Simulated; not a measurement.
Input:

Input:
```yaml
crystal:
  lattice:
    - [7.5276471959, 0.0, 0.0]
    - [0.0, 7.5276471959, 0.0]
    - [0.0, 0.0, 8.6878982298]
  atoms:
    - { symbol: Si, position: [0.9158501255, 0.0841498745, 0.25] }
    - { symbol: Si, position: [0.4158501255, 0.4158501255, 0.0] }
    - { symbol: Si, position: [0.0841498745, 0.9158501255, 0.75] }
    - { symbol: Si, position: [0.5841498745, 0.5841498745, 0.5] }
    - { symbol: Si, position: [0.3799938719, 0.8259802614, 0.9968479476] }
    - { symbol: Si, position: [0.6740197386, 0.8799938719, 0.7468479476] }
    - { symbol: Si, position: [0.6200061281, 0.1740197386, 0.4968479476] }
    - { symbol: Si, position: [0.3259802614, 0.1200061281, 0.2468479476] }
    - { symbol: Si, position: [0.8799938719, 0.6740197386, 0.2531520524] }
    - { symbol: Si, position: [0.1740197386, 0.6200061281, 0.5031520524] }
    - { symbol: Si, position: [0.1200061281, 0.3259802614, 0.7531520524] }
    - { symbol: Si, position: [0.8259802614, 0.3799938719, 0.0031520524] }
    - { symbol: O, position: [0.3760923423, 0.9443600115, 0.1504689313] }
    - { symbol: O, position: [0.5556399885, 0.8760923423, 0.9004689313] }
    - { symbol: O, position: [0.6239076577, 0.0556399885, 0.6504689313] }
    - { symbol: O, position: [0.4443600115, 0.1239076577, 0.4004689313] }
    - { symbol: O, position: [0.8760923423, 0.5556399885, 0.0995310687] }
    - { symbol: O, position: [0.0556399885, 0.6239076577, 0.3495310687] }
    - { symbol: O, position: [0.1239076577, 0.4443600115, 0.5995310687] }
    - { symbol: O, position: [0.9443600115, 0.3760923423, 0.8495310687] }
    - { symbol: O, position: [0.3796992053, 0.6159153987, 0.4537271756] }
    - { symbol: O, position: [0.8840846013, 0.8796992053, 0.2037271756] }
    - { symbol: O, position: [0.6203007947, 0.3840846013, 0.9537271756] }
    - { symbol: O, position: [0.1159153987, 0.1203007947, 0.7037271756] }
    - { symbol: O, position: [0.8796992053, 0.8840846013, 0.7962728244] }
    - { symbol: O, position: [0.3840846013, 0.6203007947, 0.0462728244] }
    - { symbol: O, position: [0.1203007947, 0.1159153987, 0.2962728244] }
    - { symbol: O, position: [0.6159153987, 0.3796992053, 0.5462728244] }
    - { symbol: O, position: [0.7962957457, 0.136384295, 0.3966789378] }
    - { symbol: O, position: [0.363615705, 0.2962957457, 0.1466789378] }
    - { symbol: O, position: [0.2037042543, 0.863615705, 0.8966789378] }
    - { symbol: O, position: [0.636384295, 0.7037042543, 0.6466789378] }
    - { symbol: O, position: [0.2962957457, 0.363615705, 0.8533210622] }
    - { symbol: O, position: [0.863615705, 0.2037042543, 0.1033210622] }
    - { symbol: O, position: [0.7037042543, 0.636384295, 0.3533210622] }
    - { symbol: O, position: [0.136384295, 0.7962957457, 0.6033210622] }
kpoints:
  mp_grid: { grid: [4, 4, 4] }
hamiltonian:
  xc: r2scan
  pseudopotentials: { paw: { folder: ./paw }, kind: paw }
scf:
  occupations: { method: gaussian, width: 0.01 }
relax:
  f_tol: 0.002
  max_steps: 60
  cell: { stress_tol: 0.015 }
output: { eigenvalues: true }
```

Output (shortened):

```
Pseudopotential: Si, paw, valence charge 4
Pseudopotential: O, paw, valence charge 6
Functional definition: r2SCAN
Crystal: 36 atoms, lattice volume = 492.304 Å³
Basis set: ecut = 500 eV, 12527 PW (Γ), exchange–correlation on 240×240×256 points (64 copies of the dense FFT grid, shifted against one another)
Bands: 132, of which v1, the nominal top of the filled ones, is band 96 counted from 1 (95 counted from 0)
Symmetry: 8 space group operations
Space group: P43212 (ITA 96), of the structure as read, at distance tolerance 7.9e-5 Å
k-points: 18 of 64
SCF 1 converged in 9 iterations: F = -21360.811722 eV  dr2 = 5.96e-9
relax step   1: F+E_penalty+E_count = -21360.81172160 eV  Δ(F+E_penalty+E_count) = +0.000e0 eV  max|allowed force component| = 1.186e-2 eV/Å  Δτ_max = 0.0000 Å  P = -0.018 GPa  Ω = 492.304 Å³  (9 SCF iters, dr2 threshold 1.00e-7 eV, accepted)
Crystal: 36 atoms, lattice volume = 492.245 Å³
SCF 2 converged in 5 iterations: F = -21360.811785 eV  dr2 = 4.48e-9
relax step   2: F+E_penalty+E_count = -21360.81178539 eV  Δ(F+E_penalty+E_count) = -6.380e-5 eV  max|allowed force component| = 1.041e-2 eV/Å  Δτ_max = 0.0004 Å  P = -0.008 GPa  Ω = 492.245 Å³  energy of the carried Pulay correction = +3.821e-5 eV  (5 SCF …
Crystal: 36 atoms, lattice volume = 491.865 Å³
SCF 3 converged in 7 iterations: F = -21360.812161 eV  dr2 = 2.24e-9
relax step   3: F+E_penalty+E_count = -21360.81216083 eV  Δ(F+E_penalty+E_count) = -3.754e-4 eV  max|allowed force component| = 4.491e-3 eV/Å  Δτ_max = 0.0042 Å  P = +0.011 GPa  Ω = 491.865 Å³  energy of the carried Pulay correction = +2.854e-4 eV  (7 SCF …
Crystal: 36 atoms, lattice volume = 491.361 Å³
Basis set: ecut = 500 eV, 12495 PW (Γ), exchange–correlation on 240×240×256 points (64 copies of the dense FFT grid, shifted against one another)
SCF 4 converged in 8 iterations: F = -21360.812743 eV  dr2 = 4.77e-10
relax step   4: F+E_penalty+E_count = -21360.81274273 eV  Δ(F+E_penalty+E_count) = -5.819e-4 eV  max|allowed force component| = 3.140e-3 eV/Å  Δτ_max = 0.0093 Å  P = -0.007 GPa  Ω = 491.361 Å³  energy of the carried Pulay correction = +6.141e-4 eV  (8 SCF …
Crystal: 36 atoms, lattice volume = 489.230 Å³
Basis set: ecut = 500 eV, 12423 PW (Γ), exchange–correlation on 240×240×256 points (64 copies of the dense FFT grid, shifted against one another)
SCF 5 converged in 10 iterations: F = -21360.814380 eV  dr2 = 5.63e-11
relax step   5: F+E_penalty+E_count = -21360.81438043 eV  Δ(F+E_penalty+E_count) = -1.638e-3 eV  max|allowed force component| = 7.873e-3 eV/Å  Δτ_max = 0.0319 Å  P = -0.008 GPa  Ω = 489.230 Å³  energy of the carried Pulay correction = +2.008e-3 eV  (10 SCF …
Crystal: 36 atoms, lattice volume = 489.582 Å³
SCF 6 converged in 7 iterations: F = -21360.814178 eV  dr2 = 3.48e-9
relax step   6: F+E_penalty+E_count = -21360.81417791 eV  Δ(F+E_penalty+E_count) = +2.025e-4 eV  max|allowed force component| = 6.457e-3 eV/Å  Δτ_max = 0.0049 Å  P = -0.001 GPa  Ω = 489.582 Å³  energy of the carried Pulay correction = +1.777e-3 eV  (7 SCF …
Crystal: 36 atoms, lattice volume = 489.752 Å³
SCF 7 converged in 7 iterations: F = -21360.814084 eV  dr2 = 1.79e-9
relax step   7: F+E_penalty+E_count = -21360.81408365 eV  Δ(F+E_penalty+E_count) = +9.426e-5 eV  max|allowed force component| = 1.428e-3 eV/Å  Δτ_max = 0.0029 Å  P = +0.004 GPa  Ω = 489.752 Å³  energy of the carried Pulay correction = +1.666e-3 eV  (7 SCF …
Crystal: 36 atoms, lattice volume = 489.612 Å³
SCF 8 converged in 8 iterations: F = -21360.814181 eV  dr2 = 2.24e-11
relax step   8: F+E_penalty+E_count = -21360.81418105 eV  Δ(F+E_penalty+E_count) = -9.740e-5 eV  max|allowed force component| = 1.248e-3 eV/Å  Δτ_max = 0.0021 Å  P = -0.001 GPa  Ω = 489.612 Å³  energy of the carried Pulay correction = +1.758e-3 eV  (8 SCF iters, accepted)
Crystal: 36 atoms, lattice volume = 489.612 Å³
SCF 9 converged in 5 iterations: F = -21360.812343 eV  dr2 = 2.96e-11
relax step   9: F+E_penalty+E_count = -21360.81234273 eV  Δ(F+E_penalty+E_count) = +1.838e-3 eV  max|allowed force component| = 1.243e-3 eV/Å  Δτ_max = 0.0000 Å  P = +0.000 GPa  Ω = 489.612 Å³  stress off target by 2.49e-3 GPa  SCF on the basis re-selected at …
SCF converged after 5 iterations
Stability not checked: this state was not tested for a lower state beside it, because too few of the mixer's solves of this state at the end of the SCF gave a …
Free energy (F): -21360.812343 eV
Harris-Foulkes:  -21360.812343 eV  (|F-HF|=1.46e-11)
Internal energy: -21360.812343 eV  (E = F + TS)
E sigma→0 (E₀):  -21360.812343 eV
Fermi energy:    4.511961 eV
--- Per-component energies (eV) ---
  E_band       = -1112.202237
  E_kinetic    = 4702.989221
  E_local      = -12611.411855  (includes V_loc(G=0)·N_el)
  E_nonlocal   = 1496.737402
  E_hartree    = 4676.558495
  E_xc         = -2358.971744
  E_vxc        = -3109.962198  (∫ρ·V_xc dr)
  E_paw        = -10205.076654  (= ΣΔE_a)
  E_vpaw       = -1139.045649  (= ΣTr[D̂ρ^β])
  E_aug_tail   = 0.006820  (compensation charges beyond the density's cutoff)
  E_vtau       = 195.367347  (kinetic-family band-sum trace: ∫τ·v_τ [+ j·A + Jᵃ·Aᵃ] dr)
  E_ewald      = -7059.960243
  E_core_change = -1.683784  (= ΣΔE_core)
  E_smearing   =  0.000000  (= −TS)
  E_closure    =  0.000000  (closes the sum)
  Σ components = -21360.812343   (vs F -21360.812343, Δ=0.00e0)
--- Forces (eV/Å), atoms counted from 1 ---
  atom   1  Si    -0.00029454     0.00029454     0.00000000
  atom   2  Si    -0.00029454    -0.00029454     0.00000000
  atom   3  Si     0.00029454    -0.00029454     0.00000000
  atom   4  Si     0.00029454     0.00029454     0.00000000
  atom   5  Si     0.00077918    -0.00049021     0.00054786
  atom   6  Si     0.00049021     0.00077918     0.00054786
  atom   7  Si    -0.00077918     0.00049021     0.00054786
  atom   8  Si    -0.00049021    -0.00077918     0.00054786
  atom   9  Si     0.00077918     0.00049021    -0.00054786
  atom  10  Si     0.00049021    -0.00077918    -0.00054786
  atom  11  Si    -0.00077918    -0.00049021    -0.00054786
  atom  12  Si    -0.00049021     0.00077918    -0.00054786
  atom  13  O     -0.00004803    -0.00004503     0.00041843
  atom  14  O      0.00004503    -0.00004803     0.00041843
  atom  15  O      0.00004803     0.00004503     0.00041843
  atom  16  O     -0.00004503     0.00004803     0.00041843
  atom  17  O     -0.00004803     0.00004503    -0.00041843
  atom  18  O      0.00004503     0.00004803    -0.00041843
  atom  19  O      0.00004803    -0.00004503    -0.00041843
  atom  20  O     -0.00004503    -0.00004803    -0.00041843
  atom  21  O     -0.00097148    -0.00015324     0.00041706
  atom  22  O      0.00015324    -0.00097148     0.00041706
  atom  23  O      0.00097148     0.00015324     0.00041706
  atom  24  O     -0.00015324     0.00097148     0.00041706
  atom  25  O     -0.00097148     0.00015324    -0.00041706
  atom  26  O      0.00015324     0.00097148    -0.00041706
  atom  27  O      0.00097148    -0.00015324    -0.00041706
  atom  28  O     -0.00015324    -0.00097148    -0.00041706
  atom  29  O      0.00101550    -0.00038526    -0.00124280
  atom  30  O      0.00038526     0.00101550    -0.00124280
  atom  31  O     -0.00101550     0.00038526    -0.00124280
  atom  32  O     -0.00038526    -0.00101550    -0.00124280
  atom  33  O      0.00101550     0.00038526     0.00124280
  atom  34  O      0.00038526    -0.00101550     0.00124280
  atom  35  O     -0.00101550    -0.00038526     0.00124280
  atom  36  O     -0.00038526     0.00101550     0.00124280
  max |Σ_I F_I| component: 3.14e-18 eV/Å
--- Stress (GPa, compression-positive) ---
       -0.000900       0.000000       0.000000
        0.000000      -0.000900       0.000000
        0.000000       0.000000       0.002490
  P = ⅓ Tr σ = 0.0002 GPa (0.002 kbar)
--- Band table (eV; the first three rows and the last of 18) ---
  k-point 0: bands = ["-18.9882", "-18.5193", "-18.5193", "-18.4966", "-18.0900", "-18.0900", "-18.0887", "-17.5697", "-17.5548", "-17.5548", "-17.5455", "-17.5420", "-16.9676", "-16.9676", "-16.9557", "-16.9516", "-16.9502", "-16.9453", "-16.9423", …
  k-point 1: bands = ["-18.9517", "-18.6948", "-18.4702", "-18.3496", "-18.2627", "-18.1191", "-17.8939", "-17.5901", "-17.5722", "-17.5670", "-17.5465", "-17.5421", "-16.9678", "-16.9649", "-16.9580", "-16.9526", "-16.9509", "-16.9424", "-16.9413", …
  k-point 2: bands = ["-18.8479", "-18.8479", "-18.3917", "-18.3917", "-18.2094", "-18.2094", "-17.7131", "-17.7131", "-17.5751", "-17.5751", "-17.5431", "-17.5431", "-16.9646", "-16.9646", "-16.9566", "-16.9566", "-16.9481", "-16.9481", "-16.9380", …
  k-point 17: bands = ["-18.5387", "-18.5387", "-18.5387", "-18.5387", "-18.2589", "-18.2589", "-18.2589", "-18.2589", "-17.3263", "-17.3263", "-17.3263", "-17.3263", "-16.9655", "-16.9655", "-16.9655", "-16.9655", "-16.9439", "-16.9439", "-16.9439", …
--- Relaxed structure (8 steps of the walk, 8 accepted, 1 SCFs on fresh bases) ---
  F+E_penalty+E_count = -21360.81234273 eV   max|allowed force component| = 1.243e-3 eV/Å   (the final SCF, on the basis selected at the relaxed cell)
  cell:  # Å, volume = 489.6120 Å³
    - [7.5285087987507415, 0.0, 0.0]
    - [0.0, 7.5285087987507415, 0.0]
    - [0.0, 0.0, 8.638415959940245]
  atoms:
    - { symbol: Si, position: [0.9149052802883398, 0.08509471971166048, 0.25] }
    - { symbol: Si, position: [0.41490528028833945, 0.41490528028833945, 0.0] }
    - { symbol: Si, position: [0.08509471971166048, 0.9149052802883398, 0.7500000000000001] }
    - { symbol: Si, position: [0.5850947197116604, 0.5850947197116604, 0.5] }
    - { symbol: Si, position: [0.380699661325645, 0.8249522367513428, 0.9993028172293165] }
    - { symbol: Si, position: [0.6750477632486573, 0.880699661325645, 0.7493028172293165] }
    - { symbol: Si, position: [0.6193003386743551, 0.17504776324865717, 0.4993028172293165] }
    - { symbol: Si, position: [0.32495223675134294, 0.11930033867435501, 0.24930281722931644] }
    - { symbol: Si, position: [0.880699661325645, 0.6750477632486573, 0.25069718277068354] }
    - { symbol: Si, position: [0.17504776324865717, 0.6193003386743551, 0.5006971827706836] }
    - { symbol: Si, position: [0.11930033867435501, 0.32495223675134294, 0.7506971827706836] }
    - { symbol: Si, position: [0.8249522367513428, 0.380699661325645, 0.0006971827706835884] }
    - { symbol: O, position: [0.3750652129385556, 0.9420947406541075, 0.1545349712352293] }
    - { symbol: O, position: [0.5579052593458926, 0.8750652129385555, 0.9045349712352295] }
    - { symbol: O, position: [0.6249347870614446, 0.05790525934589248, 0.6545349712352294] }
    - { symbol: O, position: [0.4420947406541076, 0.12493478706144447, 0.40453497123522936] }
    - { symbol: O, position: [0.8750652129385555, 0.5579052593458926, 0.09546502876477073] }
    - { symbol: O, position: [0.05790525934589248, 0.6249347870614446, 0.3454650287647707] }
    - { symbol: O, position: [0.12493478706144447, 0.4420947406541076, 0.5954650287647706] }
    - { symbol: O, position: [0.9420947406541075, 0.3750652129385556, 0.8454650287647707] }
    - { symbol: O, position: [0.3810605101574963, 0.6165045898254954, 0.452019416368377] }
    - { symbol: O, position: [0.8834954101745046, 0.8810605101574964, 0.20201941636837706] }
    - { symbol: O, position: [0.6189394898425036, 0.3834954101745046, 0.952019416368377] }
    - { symbol: O, position: [0.11650458982549532, 0.11893948984250378, 0.7020194163683771] }
    - { symbol: O, position: [0.8810605101574964, 0.8834954101745046, 0.7979805836316232] }
    - { symbol: O, position: [0.3834954101745046, 0.6189394898425036, 0.04798058363162299] }
    - { symbol: O, position: [0.11893948984250378, 0.11650458982549532, 0.2979805836316231] }
    - { symbol: O, position: [0.6165045898254954, 0.3810605101574963, 0.5479805836316232] }
    - { symbol: O, position: [0.7940014416998246, 0.1359409560754721, 0.3969944107094843] }
    - { symbol: O, position: [0.36405904392452787, 0.2940014416998245, 0.14699441070948424] }
    - { symbol: O, position: [0.20599855830017544, 0.8640590439245277, 0.8969944107094844] }
    - { symbol: O, position: [0.6359409560754723, 0.7059985583001755, 0.6469944107094844] }
    - { symbol: O, position: [0.2940014416998245, 0.36405904392452787, 0.8530055892905158] }
    - { symbol: O, position: [0.8640590439245277, 0.20599855830017544, 0.10300558929051572] }
    - { symbol: O, position: [0.7059985583001755, 0.6359409560754723, 0.35300558929051573] }
    - { symbol: O, position: [0.1359409560754721, 0.7940014416998246, 0.6030055892905157] }
```

Cost: roughly 15 core-minutes on shared cores.

Space group P4_32_12. The first step of the workflow began from a Materials Project structure, measured or hypothetical; the Crystallography Open Database files this formula in space group No. 96, but the cells were not matched. It is not the phase usual at ambient conditions (quartz, space group No. 152 or 154). Symmetry was held in the r²SCAN relaxation; whether a distortion lowers the energy is not shown.

Potentials: the earlier of the program's two PAW sets. The files were generated under PBE; for other functionals the program regenerates the frozen cores, and for LDA and PBEsol the local potential too.

The program is a plane-wave DFT code.
